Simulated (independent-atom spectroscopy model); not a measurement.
Model calculation of the angle-resolved photoelectron peak ratio of a uniform film on a substrate, with effective attenuation lengths from TPP-2M inelastic mean free paths (nominal band gaps) corrected for elastic scattering by the single-scattering albedo, Dirac-Hartree-Slater cross sections, magic-angle geometry in the dipole approximation. Angles are from the surface normal. Film Ag (9.96 g/cm³) on InP (4.81 g/cm³), photon energy 1253.6 eV, peaks Ag 3d5/2 (film) and In 3d5/2 (substrate).

Attenuation lengths: 1.06 nm for the film peak in the film, 0.989 nm for the substrate peak in the film and 1.61 nm in the substrate.

Q: The model is R = R∞·[1 − exp(−d/(L_f cos θ))]/exp(−d/(L_s cos θ)), with L_f and L_s the lengths of the film and substrate peaks in the film, and R∞ = 1.498 the ratio of the two bulk signals. How thick is the film?

```
emission angle (°)  film/substrate ratio
                 0                  10.8
                10                  11.2
                20                  12.6
                30                  15.6
                40                  22.2
                45                  28.4
                50                  38.9
                55                  58.9
```

A: d = 2.1 nm. At normal emission 1 − exp(−d/L_f) = 0.862 and exp(−d/L_s) = 0.120, which gives R ≈ 10.8.
